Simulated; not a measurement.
**PaSi2 in the AlB2-type structure**

The computed numbers are results of PBEsol, scalar-relativistic (collinear spin) in a plane-wave PAW code at 420 eV, Γ-centred 10×10×8 mesh, 0.05 eV Gaussian smearing; PAW files: the program's generated set soft_2.

```cif
data_structure
_symmetry_space_group_name_H-M 'P6/mmm'
_symmetry_Int_Tables_number 191
_cell_length_a 4.0151
_cell_length_b 4.0151
_cell_length_c 3.8904
_cell_angle_alpha 90.000
_cell_angle_beta 90.000
_cell_angle_gamma 120.000
_cell_volume 54.31
loop_
_atom_site_label
_atom_site_type_symbol
_atom_site_symmetry_multiplicity
_atom_site_Wyckoff_symbol
_atom_site_fract_x
_atom_site_fract_y
_atom_site_fract_z
_atom_site_occupancy
Pa1 Pa 1 a 0.00000 0.00000 0.00000 1
Si1 Si 2 d 0.33333 0.66667 0.50000 1
```

The start was a prototype's sites filled with these elements, not a measured cell.

Magnetic state: non-magnetic, site spin moments none.

The cell above was scaled in volume, and shape and atoms were relaxed at each volume within its symmetry. Energies are counted from the cell above.

Cell and atoms are those of this level's equilibrium.

| V (Å³/atom) | ΔE (meV/atom) | P from the stress (GPa) |
| --- | --- | --- |
| 17.381 | 14.22 | 6.52 |
| 17.743 | 3.42 | 3.08 |
| 18.105 | 0.00 | 0.00 |
| 18.467 | 3.18 | -2.76 |
| 18.829 | 12.24 | -5.20 |

Problem. Do the energies and the pressures agree? Compare −ΔE/ΔV between neighbouring points (1 meV/Å³ = 0.1602 GPa) with the mean of their pressures.

Solution. 
```csv
interval (Å³/atom),−ΔE/ΔV (GPa),mean P (GPa)
17.38 to 17.74,4.8,4.8
17.74 to 18.10,1.5,1.5
18.10 to 18.47,-1.4,-1.4
18.47 to 18.83,-4.0,-4.0
```
They differ by 0.03 GPa at most.

Problem. What do the two routes give for V0, B0 and B0′?

Solution. A third-order Birch–Murnaghan fit of the energies: V0 = 18.10 Å³/atom, B0 = 146 GPa, B0′ = 4.6. A polynomial of P in ln V, with B = −dP/d ln V at P = 0: V0 = 18.10 Å³/atom, B0 = 146 GPa, B0′ = 4.7.

B0·V0 = 145.7 GPa × 18.10 Å³ = 16.47 eV/atom sets the scale: near the minimum ΔE ≈ ½ B0 V0 x², with x = V/V0 − 1, and a pressure of 1.5 GPa squeezes the volume by about 1 %. At the ends of the curve: x = −4.0 % predicts 13.2 meV/atom and the run gives 14.2; x = +4.0 % predicts 13.2 meV/atom and the run gives 12.2. The curve is steeper than the parabola on the compressed side and flatter on the expanded side: the bulk modulus rises with pressure.

Spin–orbit coupling, which matters for such heavy elements, is left out. The run wasn't fully tested for a lower electronic state. The starting moments died out; a magnetic state reached from other starts isn't excluded. The run is a metal.

Timing: 5 of the runs behind this (inputs of 3 atoms) took 7.5 to 9.4 s of wall time each (median 8.5 s), on 4 threads (processor not recorded). Launch command: `dft run input.yaml --threads 4 --pin off --max-ram 4096MiB --backend cpu --events-out ev --progress --plain --runs-dir out`. The program was a development build.
